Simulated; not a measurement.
# Zn started on an Al site and an Al vacancy, 7.98 Å apart on the ideal sites in wurtzite AlN, 95 atoms, charge 0

Method: DFT, PBEsol, PAW, plane waves.

Command:

```sh
dft run in.yaml --threads 2 --pin off --max-ram 30400MiB --runs-dir r --events-out ev --progress --plain --backend cuda --devices 0, --max-vram 18GiB
```

The input less its lattice and atoms:

```yaml
crystal:
  symmetry: { detect: false }
kpoints:
  mp_grid: { grid: [1, 1, 1], shift: [0.25, 0.25, 0.25] }
hamiltonian:
  xc: pbesol
scf:
  occupations: { method: fermi_dirac, width: 0.01 }
relax:
  f_tol: 0.03
  max_steps: 80
  escape_saddle: false
  adjacent_minimum: "off"
output:
  forces: true
  eigenvalues: true
  populations: true
```

Start:

```
Al N Zn
1.0
     9.34145    0.00000    0.00000
     0.00000   10.78657    0.00000
     0.00000    0.00000    9.96706
Al N Zn
46 48 1
Direct
  0.16491 0.07825 0.24565
  0.16419 0.08378 0.74966
  0.00310 0.32826 0.24962
  0.99883 0.33078 0.75002
  0.49847 0.07981 0.25195
  0.49926 0.08379 0.74801
  0.33149 0.33542 0.25136
  0.33633 0.32974 0.74595
  0.16538 0.58139 0.25149
  0.16890 0.58221 0.74982
  0.99933 0.83275 0.24684
  0.00069 0.83454 0.74655
  0.83502 0.08377 0.24683
  0.83359 0.08421 0.74873
  0.66605 0.33424 0.25332
  0.66877 0.33440 0.74904
  0.49461 0.58366 0.24764
  0.49832 0.58531 0.74766
  0.33163 0.83332 0.24750
  0.33276 0.83272 0.74969
  0.83457 0.58085 0.24890
  0.83559 0.58253 0.74655
  0.66762 0.83442 0.24806
  0.66315 0.83546 0.74541
  0.99812 0.16689 0.49930
  0.99919 0.16820 0.99585
  0.33215 0.16626 0.49751
  0.33792 0.17017 0.00092
  0.16781 0.41545 0.49571
  0.16871 0.41358 0.99838
  0.99979 0.66638 0.49953
  0.00098 0.66602 0.99782
  0.66654 0.16687 0.49772
  0.66931 0.16641 0.99993
  0.50007 0.41551 0.99790
  0.33377 0.66616 0.49858
  0.33010 0.66398 0.99743
  0.16579 0.91895 0.49842
  0.83379 0.41423 0.49875
  0.83860 0.41709 0.00512
  0.66730 0.66635 0.50215
  0.66352 0.66683 0.99373
  0.49861 0.91444 0.49944
  0.50127 0.91709 0.99767
  0.83202 0.91583 0.49793
  0.83354 0.91717 0.99685
  0.00042 0.16925 0.18845
  0.00309 0.16512 0.69304
  0.33035 0.16742 0.19033
  0.33601 0.16574 0.69010
  0.16708 0.41712 0.19154
  0.16676 0.41647 0.68711
  0.99783 0.66712 0.19092
  0.99995 0.66675 0.68733
  0.66626 0.16428 0.19014
  0.66782 0.16534 0.69129
  0.50204 0.41696 0.18930
  0.50391 0.41390 0.69028
  0.33281 0.66280 0.18827
  0.33100 0.66937 0.68910
  0.16354 0.91515 0.18993
  0.16563 0.91433 0.69100
  0.83217 0.41480 0.19347
  0.83244 0.41326 0.69213
  0.66881 0.66468 0.18695
  0.66814 0.66911 0.68905
  0.50001 0.91719 0.19102
  0.49856 0.91668 0.68871
  0.83365 0.91574 0.19113
  0.83255 0.91800 0.69220
  0.16263 0.08335 0.43983
  0.16385 0.08546 0.93964
  0.99976 0.33425 0.44244
  0.99784 0.33231 0.93977
  0.50133 0.07963 0.44079
  0.50053 0.08428 0.94137
  0.33634 0.33121 0.43800
  0.33240 0.33420 0.93791
  0.16477 0.58393 0.43805
  0.16473 0.58518 0.93997
  0.00143 0.83378 0.43825
  0.99941 0.83254 0.94292
  0.83360 0.08117 0.44090
  0.83488 0.08200 0.94166
  0.66570 0.33324 0.43824
  0.66798 0.33222 0.93716
  0.50105 0.58549 0.44178
  0.50054 0.58417 0.93713
  0.33515 0.83139 0.44266
  0.33244 0.83358 0.93764
  0.83652 0.58252 0.43680
  0.83207 0.58548 0.94341
  0.66492 0.83236 0.43694
  0.66977 0.83457 0.93905
  0.50303 0.42060 0.50141
```

Steps:

```tsv
step	energy less the first (eV)	largest force component (eV/Å)
start	0.000	2.134
1	-1.461	1.212
2	-2.043	0.252
3	-2.050	0.202
4	-2.074	0.027
5	-2.074	0.027
```

End:

```xyz
95
Lattice="9.3414 0.0000 0.0000 0.0000 10.7866 0.0000 0.0000 0.0000 9.9671" Properties=species:S:1:pos:R:3 pbc="T T T"
Al    1.5585    0.9312    2.4668
Al    1.5551    0.8749    7.4590
Al    9.3378    3.6051    2.4897
Al    9.3411    3.5866    7.4599
Al    4.6777    0.9032    2.4928
Al    4.6752    0.8961    7.4526
Al    3.1158    3.6026    2.4858
Al    3.1026    3.5800    7.4617
Al    1.5549    6.2822    2.4821
Al    1.5552    6.2849    7.4521
Al    9.3170    8.9697    2.4618
Al    9.3380    8.9802    7.4495
Al    7.7823    0.9050    2.4955
Al    7.7866    0.8939    7.4567
Al    6.2280    3.5922    2.4869
Al    6.2353    3.5894    7.4699
Al    4.6752    6.2862    2.4800
Al    4.6659    6.3011    7.4605
Al    3.1372    8.9686    2.4583
Al    3.1161    8.9880    7.4473
Al    7.7756    6.2833    2.4817
Al    7.7821    6.2867    7.4591
Al    6.2311    8.9815    2.4877
Al    6.2296    8.9894    7.4470
Al    9.3353    1.8060    4.9647
Al    9.3243    1.8004    0.0067
Al    3.1164    1.7950    4.9642
Al    3.1414    1.7886    0.0069
Al    1.5544    4.4862    4.9748
Al    1.5514    4.4805    9.9506
Al    9.3380    7.1717    4.9626
Al    9.3371    7.1597    0.0009
Al    6.2352    1.7968    4.9768
Al    6.2347    1.8007    9.9578
Al    4.6814    4.4840    9.9459
Al    3.1094    7.1802    4.9584
Al    3.1029    7.1637    0.0014
Al    1.5487    9.8794    4.9389
Al    7.7808    4.4899    4.9743
Al    7.7793    4.4842    9.9600
Al    6.2274    7.1924    4.9723
Al    6.2294    7.1888    9.9515
Al    4.6782    9.8861    4.9589
Al    4.6847    9.9226    0.0154
Al    7.7847    9.8882    4.9636
Al    7.7850    9.9259    0.0172
N     9.3330    1.8072    1.9014
N     9.3413    1.7903    6.8669
N     3.1285    1.7999    1.8968
N     3.1144    1.7840    6.8697
N     1.5531    4.4923    1.8802
N     1.5534    4.4866    6.8792
N     9.3366    7.1756    1.8934
N     9.3404    7.1764    6.8592
N     6.2286    1.7911    1.8876
N     6.2319    1.7935    6.8789
N     4.6743    4.4918    1.8815
N     4.6693    4.4888    7.0017
N     3.1085    7.1769    1.8884
N     3.1064    7.1872    6.8601
N     1.5565    9.8920    2.1190
N     1.5539    9.8730    6.8649
N     7.7839    4.4946    1.8868
N     7.7862    4.4900    6.8778
N     6.2317    7.1942    1.8799
N     6.2285    7.1922    6.8774
N     4.6829    9.8918    1.9026
N     4.6756    9.8900    6.8561
N     7.7763    9.8961    1.9019
N     7.7824    9.8909    6.8571
N     1.5489    0.8947    4.3875
N     1.5633    1.0837    9.3218
N     9.3381    3.6013    4.3862
N     9.3323    3.5986    9.3625
N     4.6760    0.8966    4.3870
N     4.6854    0.9047    9.3610
N     3.0314    3.5478    4.3588
N     3.1135    3.5919    9.3697
N     1.5531    6.2837    4.3787
N     1.5522    6.2831    9.3597
N     9.3302    8.9705    4.3815
N     9.1344    8.8800    9.3064
N     7.7906    0.8899    4.3869
N     7.7845    0.9067    9.3639
N     6.3100    3.5444    4.3579
N     6.2374    3.5824    9.3768
N     4.6724    6.3874    4.3522
N     4.6754    6.2871    9.3688
N     3.1139    8.9897    4.3768
N     3.3295    8.8828    9.3078
N     7.7787    6.2877    4.3812
N     7.7694    6.2694    9.3615
N     6.2371    8.9927    4.3809
N     6.2379    8.9905    9.3557
Zn    4.6712    4.4914    4.9779
```

The run converged.

Time: 35 s of wall time on one NVIDIA H100 with 2 processor threads, on a host shared with other runs; peak host memory 1.3 GiB.

Problem. How much energy did the relaxation gain, and which atom moved most?

Solution. 2.07 eV in 5 steps, from a start with small random displacements; atom 90 (N) moved 0.25 Å, the median atom 0.03 Å (drift of the whole cell removed).

The run had no spin, and a state with a moment may lie lower. The one k point has no symmetry partners, which can distort the end along one axis.
